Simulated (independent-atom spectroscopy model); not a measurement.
**Electron backscattering and penetration of Na₃FeS₃**

Material: Na₃FeS₃, density 2.396 g/cm³ (from a DFT-relaxed cell). Monte Carlo simulation with 6000 electron tracks, free-atom Dirac elastic cross sections and the Joy-Luo stopping power; no straggling, secondaries or channelling.

Beam tilt 0° from the normal.

```tsv
beam (keV)	backscatter coefficient	mean exit energy / beam energy	depth holding 99 % of tracks (nm)	median deposition depth (nm)	radius holding 90 % of exits (nm)
5	0.20	0.65	360	120	210
10	0.20	0.63	1100	400	660
25	0.19	0.64	5400	1900	3300
```

Run: 0.97 s of CPU time on 1 thread of Intel(R) Xeon(R) Processor @ 2.60GHz (shared host), peak memory 0.87 GiB.
